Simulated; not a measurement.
A relaxation computed with an electronic-structure code, from input to last step.

```yaml
crystal:
  lattice:
    - [4.3740417315, 2.5253541711, 8.0347834502]
    - [-4.3740417315, 2.5253541711, 8.0347834502]
    - [0.0, -5.0507083422, 8.0347834502]
  atoms:
    - { symbol: Bi, position: [0.653803, 0.653803, 0.653803] }
    - { symbol: Bi, position: [0.143897, 0.143897, 0.143897] }
    - { symbol: Bi, position: [0.856103, 0.856103, 0.856103] }
    - { symbol: Bi, position: [0.346197, 0.346197, 0.346197] }
    - { symbol: P, position: [0.254149, 0.953295, 0.547927] }
    - { symbol: P, position: [0.046705, 0.452073, 0.745851] }
    - { symbol: P, position: [0.953295, 0.547927, 0.254149] }
    - { symbol: P, position: [0.745851, 0.046705, 0.452073] }
    - { symbol: P, position: [0.452073, 0.745851, 0.046705] }
    - { symbol: P, position: [0.547927, 0.254149, 0.953295] }
    - { symbol: O, position: [0.535027, 0.16756, 0.493453] }
    - { symbol: O, position: [0.748445, 0.137771, 0.861777] }
    - { symbol: O, position: [0.532287, 0.208492, 0.147942] }
    - { symbol: O, position: [0.506547, 0.464973, 0.83244] }
    - { symbol: O, position: [0.251555, 0.862229, 0.138223] }
    - { symbol: O, position: [0.467713, 0.791508, 0.852058] }
    - { symbol: O, position: [0.493453, 0.535027, 0.16756] }
    - { symbol: O, position: [0.791508, 0.852058, 0.467713] }
    - { symbol: O, position: [0.207171, 0.967886, 0.408842] }
    - { symbol: O, position: [0.852058, 0.467713, 0.791508] }
    - { symbol: O, position: [0.137771, 0.861777, 0.748445] }
    - { symbol: O, position: [0.591158, 0.792829, 0.032114] }
    - { symbol: O, position: [0.16756, 0.493453, 0.535027] }
    - { symbol: O, position: [0.138223, 0.251555, 0.862229] }
    - { symbol: O, position: [0.792829, 0.032114, 0.591158] }
    - { symbol: O, position: [0.032114, 0.591158, 0.792829] }
    - { symbol: O, position: [0.967886, 0.408842, 0.207171] }
    - { symbol: O, position: [0.464973, 0.83244, 0.506547] }
    - { symbol: O, position: [0.861777, 0.748445, 0.137771] }
    - { symbol: O, position: [0.83244, 0.506547, 0.464973] }
    - { symbol: O, position: [0.408842, 0.207171, 0.967886] }
    - { symbol: O, position: [0.862229, 0.138223, 0.251555] }
    - { symbol: O, position: [0.147942, 0.532287, 0.208492] }
    - { symbol: O, position: [0.208492, 0.147942, 0.532287] }
basis:
  ecutwfc: 420
kpoints:
  mp_grid: { grid: [6, 6, 6] }
hamiltonian:
  xc: pbe
  dispersion: d3bj
scf:
  occupations: { method: gaussian, width: 0.1 }
output:
  forces: true
  stress: true
  eigenvalues: true
  write_density: true
  write_potential: true
  elf: true
  volumetric_format: npy
relax:
  adjacent_minimum: "off"
  f_tol: 0.02
  max_steps: 70
  cell: { stress_tol: 0.1 }
```

```bash
dft run input.yaml --threads 8 --pin off --max-ram 16384MiB --backend cpu --events-out ev --progress --plain --runs-dir out
```

Computed with DFT PBE+D3(BJ), scalar-relativistic, plane waves, PAW.

Of 11 frames 6 are shown, positions in Å and forces in eV/Å; the SCF threshold varies from step to step. Steps run on the plane waves of an earlier cell, with a Pulay correction in the pressure. The basis is chosen afresh for the last frame, the zero of the energies, and can be on the way; energy and pressure step there, also at an unchanged geometry.

```xyz
34
Lattice="4.3740 2.5254 8.0348 -4.3740 2.5254 8.0348 0.0000 -5.0507 8.0348" Properties=species:S:1:pos:R:3:forces:R:3 pbc="T T T" step=1 free_energy_over_end_meV_per_atom=4.72 pressure_GPa=-1.50
Bi    0.0000    0.0000   15.7595    0.0000    0.0000    0.0560
Bi    0.0000    0.0000    3.4685    0.0000    0.0000   -0.0090
Bi    0.0000    0.0000   20.6358    0.0000    0.0000    0.0090
Bi    0.0000    0.0000    8.3449    0.0000    0.0000   -0.0560
P    -3.0581    0.2818   14.1040   -0.0550   -0.0260   -0.0060
P    -1.7731   -2.5075   10.0003   -0.0040   -0.0600    0.0060
P     1.7731    2.5075   14.1040    0.0040    0.0600   -0.0060
P     3.0581   -0.2818   10.0003    0.0550    0.0260    0.0060
P    -1.2850    2.7893   10.0003   -0.0500    0.0340    0.0060
P     1.2850   -2.7893   14.1040    0.0500   -0.0340   -0.0060
O     1.6073   -0.7180    9.6099   -0.1760   -0.0090   -0.0970
O     2.6711   -2.1146   14.0447    0.0770    0.0240   -0.0280
O     1.4163    1.1235    7.1407   -0.0620   -0.1150    0.1010
O     0.1818   -1.7510   14.4944   -0.0960    0.1480    0.0970
O    -2.6711    2.1146   10.0596   -0.0770   -0.0240    0.0280
O    -1.4163   -1.1235   16.9637    0.0620    0.1150   -0.1010
O    -0.1818    1.7510    9.6099    0.0960   -0.1480   -0.0970
O    -0.2648    1.7883   16.9637    0.0690   -0.1110   -0.1010
O    -3.3274    0.9025   12.7263    0.0160    0.0420   -0.0760
O     1.6811   -0.6648   16.9637   -0.1310   -0.0040   -0.1010
O    -3.1668   -1.2560   14.0447   -0.0170   -0.0780   -0.0280
O    -0.8821    3.3329   11.3781    0.0440    0.0070    0.0760
O    -1.4255   -1.0330    9.6099    0.0800    0.1570   -0.0970
O    -0.4957   -3.3705   10.0596    0.0590   -0.0540    0.0280
O     3.3274   -0.9025   11.3781   -0.0160   -0.0420    0.0760
O    -2.4453   -2.4304   11.3781   -0.0280    0.0340    0.0760
O     2.4453    2.4304   12.7263    0.0280   -0.0340   -0.0760
O    -1.6073    0.7180   14.4944    0.1760    0.0090    0.0970
O     0.4957    3.3705   14.0447   -0.0590    0.0540   -0.0280
O     1.4255    1.0330   14.4944   -0.0800   -0.1570    0.0970
O     0.8821   -3.3329   12.7263   -0.0440   -0.0070   -0.0760
O     3.1668    1.2560   10.0596    0.0170    0.0780    0.0280
O    -1.6811    0.6648    7.1407    0.1310    0.0040    0.1010
O     0.2648   -1.7883    7.1407   -0.0690    0.1110    0.1010
34
Lattice="4.3048 2.4854 7.9618 -4.3048 2.4854 7.9618 0.0000 -4.9707 7.9618" Properties=species:S:1:pos:R:3:forces:R:3 pbc="T T T" step=3 free_energy_over_end_meV_per_atom=-1.46 pressure_GPa=0.13
Bi    0.0000    0.0000   15.6492    0.0000    0.0000   -0.0680
Bi    0.0000    0.0000    3.4300    0.0000    0.0000    0.0220
Bi    0.0000    0.0000   20.4553    0.0000    0.0000   -0.0220
Bi    0.0000    0.0000    8.2361    0.0000    0.0000    0.0680
P    -2.9958    0.2654   13.9762    0.0310   -0.0970   -0.0990
P    -1.7278   -2.4617    9.9092    0.1000   -0.0220    0.0990
P     1.7278    2.4617   13.9762   -0.1000    0.0220   -0.0990
P     2.9958   -0.2654    9.9092   -0.0310    0.0970    0.0990
P    -1.2680    2.7272    9.9092   -0.0690   -0.0760    0.0990
P     1.2680   -2.7272   13.9762    0.0690    0.0760   -0.0990
O     1.5644   -0.7389    9.4915   -0.0120   -0.0330   -0.0510
O     2.6389   -2.0226   13.9361   -0.0340    0.0000    0.0130
O     1.4233    1.0809    7.0557   -0.0200   -0.0640    0.0190
O     0.1423   -1.7242   14.3939   -0.0340   -0.0060    0.0510
O    -2.6389    2.0226    9.9493    0.0340    0.0000   -0.0130
O    -1.4233   -1.0809   16.8297    0.0200    0.0640   -0.0190
O    -0.1423    1.7242    9.4915    0.0340    0.0060   -0.0510
O    -0.2244    1.7731   16.8297    0.0460   -0.0490   -0.0190
O    -3.2450    0.8641   12.5854    0.0000   -0.0110    0.0210
O     1.6478   -0.6922   16.8297   -0.0660   -0.0150   -0.0190
O    -3.0711   -1.2740   13.9361    0.0170    0.0300    0.0130
O    -0.8742    3.2423   11.2999   -0.0100   -0.0060   -0.0210
O    -1.4221   -0.9853    9.4915   -0.0230    0.0270   -0.0510
O    -0.4322   -3.2967    9.9493   -0.0170    0.0290   -0.0130
O     3.2450   -0.8641   11.2999    0.0000    0.0110   -0.0210
O    -2.3708   -2.3782   11.2999    0.0100   -0.0050   -0.0210
O     2.3708    2.3782   12.5854   -0.0100    0.0050    0.0210
O    -1.5644    0.7389   14.3939    0.0120    0.0330    0.0510
O     0.4322    3.2967   13.9361    0.0170   -0.0290    0.0130
O     1.4221    0.9853   14.3939    0.0230   -0.0270    0.0510
O     0.8742   -3.2423   12.5854    0.0100    0.0060    0.0210
O     3.0711    1.2740    9.9493   -0.0170   -0.0300   -0.0130
O    -1.6478    0.6922    7.0557    0.0660    0.0150    0.0190
O     0.2244   -1.7731    7.0557   -0.0460    0.0490    0.0190
34
Lattice="4.2996 2.4824 7.9644 -4.2996 2.4824 7.9644 0.0000 -4.9648 7.9644" Properties=species:S:1:pos:R:3:forces:R:3 pbc="T T T" step=5 free_energy_over_end_meV_per_atom=-1.80 pressure_GPa=-0.02
Bi    0.0000    0.0000   15.6615    0.0000    0.0000   -0.0020
Bi    0.0000    0.0000    3.4335    0.0000    0.0000   -0.0020
Bi    0.0000    0.0000   20.4599    0.0000    0.0000    0.0020
Bi    0.0000    0.0000    8.2319    0.0000    0.0000    0.0020
P    -2.9921    0.2642   13.9782    0.0260   -0.0310    0.0070
P    -1.7249   -2.4591    9.9151    0.0390    0.0070   -0.0070
P     1.7249    2.4591   13.9782   -0.0390   -0.0070    0.0070
P     2.9921   -0.2642    9.9151   -0.0260    0.0310   -0.0070
P    -1.2672    2.7233    9.9151   -0.0140   -0.0380   -0.0070
P     1.2672   -2.7233   13.9782    0.0140    0.0380    0.0070
O     1.5706   -0.7485    9.4697    0.0110   -0.0040   -0.0100
O     2.6350   -2.0147   13.9460   -0.0040   -0.0040   -0.0180
O     1.4250    1.0575    7.0341   -0.0240    0.0060   -0.0130
O     0.1371   -1.7344   14.4237    0.0020   -0.0120    0.0100
O    -2.6350    2.0147    9.9474    0.0040    0.0040    0.0180
O    -1.4250   -1.0575   16.8593    0.0240   -0.0060    0.0130
O    -0.1371    1.7344    9.4697   -0.0020    0.0120   -0.0100
O    -0.2033    1.7628   16.8593   -0.0170   -0.0180    0.0130
O    -3.2215    0.8566   12.5814   -0.0220    0.0070   -0.0070
O     1.6283   -0.7053   16.8593   -0.0070    0.0240    0.0130
O    -3.0623   -1.2746   13.9460   -0.0010    0.0050   -0.0180
O    -0.8689    3.2182   11.3119   -0.0050    0.0220    0.0070
O    -1.4335   -0.9859    9.4697   -0.0090   -0.0080   -0.0100
O    -0.4273   -3.2893    9.9474   -0.0050    0.0020    0.0180
O     3.2215   -0.8566   11.3119    0.0220   -0.0070    0.0070
O    -2.3526   -2.3616   11.3119   -0.0170   -0.0150    0.0070
O     2.3526    2.3616   12.5814    0.0170    0.0150   -0.0070
O    -1.5706    0.7485   14.4237   -0.0110    0.0040    0.0100
O     0.4273    3.2893   13.9460    0.0050   -0.0020   -0.0180
O     1.4335    0.9859   14.4237    0.0090    0.0080    0.0100
O     0.8689   -3.2182   12.5814    0.0050   -0.0220   -0.0070
O     3.0623    1.2746    9.9474    0.0010   -0.0050    0.0180
O    -1.6283    0.7053    7.0341    0.0070   -0.0240   -0.0130
O     0.2033   -1.7628    7.0341    0.0170    0.0180   -0.0130
34
Lattice="4.3002 2.4827 7.9640 -4.3002 2.4827 7.9640 0.0000 -4.9655 7.9640" Properties=species:S:1:pos:R:3:forces:R:3 pbc="T T T" step=7 free_energy_over_end_meV_per_atom=-1.81 pressure_GPa=-0.01
Bi    0.0000    0.0000   15.6623    0.0000    0.0000    0.0130
Bi    0.0000    0.0000    3.4355    0.0000    0.0000    0.0030
Bi    0.0000    0.0000   20.4565    0.0000    0.0000   -0.0030
Bi    0.0000    0.0000    8.2297    0.0000    0.0000   -0.0130
P    -2.9896    0.2633   13.9752   -0.0020    0.0010    0.0030
P    -1.7229   -2.4574    9.9167   -0.0020   -0.0010   -0.0030
P     1.7229    2.4574   13.9752    0.0020    0.0010    0.0030
P     2.9896   -0.2633    9.9167    0.0020   -0.0010   -0.0030
P    -1.2668    2.7208    9.9167    0.0000    0.0020   -0.0030
P     1.2668   -2.7208   13.9752    0.0000   -0.0020    0.0030
O     1.5700   -0.7488    9.4679    0.0030    0.0020    0.0000
O     2.6345   -2.0130   13.9412   -0.0040    0.0000    0.0010
O     1.4219    1.0591    7.0299   -0.0030    0.0010    0.0010
O     0.1365   -1.7340   14.4240    0.0030   -0.0010    0.0000
O    -2.6345    2.0130    9.9508    0.0040    0.0000   -0.0010
O    -1.4219   -1.0591   16.8621    0.0030   -0.0010   -0.0010
O    -0.1365    1.7340    9.4679   -0.0030    0.0010    0.0000
O    -0.2062    1.7609   16.8621   -0.0020   -0.0020   -0.0010
O    -3.2210    0.8565   12.5787   -0.0020   -0.0030    0.0010
O     1.6281   -0.7019   16.8621    0.0000    0.0030   -0.0010
O    -3.0606   -1.2751   13.9412    0.0020    0.0040    0.0010
O    -0.8687    3.2177   11.3133   -0.0040    0.0000   -0.0010
O    -1.4334   -0.9853    9.4679    0.0000   -0.0030    0.0000
O    -0.4260   -3.2881    9.9508   -0.0020    0.0040   -0.0010
O     3.2210   -0.8565   11.3133    0.0020    0.0030   -0.0010
O    -2.3522   -2.3612   11.3133    0.0020   -0.0040   -0.0010
O     2.3522    2.3612   12.5787   -0.0020    0.0040    0.0010
O    -1.5700    0.7488   14.4240   -0.0030   -0.0020    0.0000
O     0.4260    3.2881   13.9412    0.0020   -0.0040    0.0010
O     1.4334    0.9853   14.4240    0.0000    0.0030    0.0000
O     0.8687   -3.2177   12.5787    0.0040    0.0000    0.0010
O     3.0606    1.2751    9.9508   -0.0020   -0.0040   -0.0010
O    -1.6281    0.7019    7.0299    0.0000   -0.0030    0.0010
O     0.2062   -1.7609    7.0299    0.0020    0.0020    0.0010
34
Lattice="4.2858 2.4744 7.9516 -4.2858 2.4744 7.9516 0.0000 -4.9488 7.9516" Properties=species:S:1:pos:R:3:forces:R:3 pbc="T T T" step=9 free_energy_over_end_meV_per_atom=-0.44 pressure_GPa=0.11
Bi    0.0000    0.0000   15.6437    0.0000    0.0000   -0.0140
Bi    0.0000    0.0000    3.4299    0.0000    0.0000   -0.0020
Bi    0.0000    0.0000   20.4250    0.0000    0.0000    0.0020
Bi    0.0000    0.0000    8.2111    0.0000    0.0000    0.0140
P    -2.9780    0.2583   13.9523    0.0200    0.0030    0.0130
P    -1.7127   -2.4499    9.9025    0.0080    0.0190   -0.0130
P     1.7127    2.4499   13.9523   -0.0080   -0.0190    0.0130
P     2.9780   -0.2583    9.9025   -0.0200   -0.0030   -0.0130
P    -1.2653    2.7082    9.9025    0.0120   -0.0160   -0.0130
P     1.2653   -2.7082   13.9523   -0.0120    0.0160    0.0130
O     1.5631   -0.7532    9.4503    0.0090    0.0020   -0.0020
O     2.6286   -1.9930   13.9237   -0.0060   -0.0020   -0.0020
O     1.4251    1.0514    7.0141   -0.0040   -0.0030   -0.0030
O     0.1293   -1.7302   14.4045    0.0060   -0.0070    0.0020
O    -2.6286    1.9930    9.9311    0.0060    0.0020    0.0020
O    -1.4251   -1.0514   16.8407    0.0040    0.0030    0.0030
O    -0.1293    1.7302    9.4503   -0.0060    0.0070   -0.0020
O    -0.1980    1.7599   16.8407    0.0000   -0.0050    0.0030
O    -3.2078    0.8454   12.5533   -0.0020   -0.0080    0.0070
O     1.6231   -0.7085   16.8407   -0.0040    0.0020    0.0030
O    -3.0403   -1.2800   13.9237    0.0020    0.0070   -0.0020
O    -0.8718    3.2008   11.3015   -0.0080   -0.0020   -0.0070
O    -1.4338   -0.9771    9.4503   -0.0030   -0.0080   -0.0020
O    -0.4116   -3.2729    9.9311   -0.0050    0.0050    0.0020
O     3.2078   -0.8454   11.3015    0.0020    0.0080   -0.0070
O    -2.3361   -2.3554   11.3015    0.0060   -0.0060   -0.0070
O     2.3361    2.3554   12.5533   -0.0060    0.0060    0.0070
O    -1.5631    0.7532   14.4045   -0.0090   -0.0020    0.0020
O     0.4116    3.2729   13.9237    0.0050   -0.0050   -0.0020
O     1.4338    0.9771   14.4045    0.0030    0.0080    0.0020
O     0.8718   -3.2008   12.5533    0.0080    0.0020    0.0070
O     3.0403    1.2800    9.9311   -0.0020   -0.0070    0.0020
O    -1.6231    0.7085    7.0141    0.0040   -0.0020   -0.0030
O     0.1980   -1.7599    7.0141    0.0000    0.0050   -0.0030
34
Lattice="4.2900 2.4768 7.9576 -4.2900 2.4768 7.9576 0.0000 -4.9536 7.9576" Properties=species:S:1:pos:R:3:forces:R:3 pbc="T T T" step=11 free_energy_over_end_meV_per_atom=0.00 pressure_GPa=-0.02
Bi    0.0000    0.0000   15.6529    0.0000    0.0000    0.0020
Bi    0.0000    0.0000    3.4321    0.0000    0.0000    0.0040
Bi    0.0000    0.0000   20.4407    0.0000    0.0000   -0.0040
Bi    0.0000    0.0000    8.2199    0.0000    0.0000   -0.0020
P    -2.9814    0.2603   13.9646   -0.0010    0.0040   -0.0030
P    -1.7162   -2.4518    9.9082   -0.0040    0.0010    0.0030
P     1.7162    2.4518   13.9646    0.0040   -0.0010   -0.0030
P     2.9814   -0.2603    9.9082    0.0010   -0.0040    0.0030
P    -1.2653    2.7122    9.9082    0.0030    0.0030    0.0030
P     1.2653   -2.7122   13.9646   -0.0030   -0.0030   -0.0030
O     1.5656   -0.7529    9.4569   -0.0020    0.0000   -0.0010
O     2.6297   -1.9990   13.9338    0.0000    0.0010   -0.0030
O     1.4237    1.0532    7.0217    0.0000   -0.0010    0.0000
O     0.1307   -1.7323   14.4159   -0.0010    0.0020    0.0010
O    -2.6297    1.9990    9.9390    0.0000   -0.0010    0.0030
O    -1.4237   -1.0532   16.8511    0.0000    0.0010    0.0000
O    -0.1307    1.7323    9.4569    0.0010   -0.0020   -0.0010
O    -0.2002    1.7595   16.8511    0.0000    0.0000    0.0000
O    -3.2124    0.8490   12.5663   -0.0020   -0.0030    0.0000
O     1.6239   -0.7064   16.8511   -0.0010    0.0000    0.0000
O    -3.0460   -1.2779   13.9338    0.0010   -0.0010   -0.0030
O    -0.8709    3.2065   11.3065   -0.0040    0.0000    0.0000
O    -1.4348   -0.9794    9.4569    0.0010    0.0020   -0.0010
O    -0.4163   -3.2769    9.9390    0.0010    0.0000    0.0030
O     3.2124   -0.8490   11.3065    0.0020    0.0030    0.0000
O    -2.3415   -2.3575   11.3065    0.0020   -0.0040    0.0000
O     2.3415    2.3575   12.5663   -0.0020    0.0040    0.0000
O    -1.5656    0.7529   14.4159    0.0020    0.0000    0.0010
O     0.4163    3.2769   13.9338   -0.0010    0.0000   -0.0030
O     1.4348    0.9794   14.4159   -0.0010   -0.0020    0.0010
O     0.8709   -3.2065   12.5663    0.0040    0.0000    0.0000
O     3.0460    1.2779    9.9390   -0.0010    0.0010    0.0030
O    -1.6239    0.7064    7.0217    0.0010    0.0000    0.0000
O     0.2002   -1.7595    7.0217    0.0000    0.0000    0.0000
```

It took 12 min on 8 threads of Arm Neoverse V1, with other jobs on the host, peak memory 4.8 GiB.

Spin–orbit coupling is left out, which can shift energies with elements as heavy as these.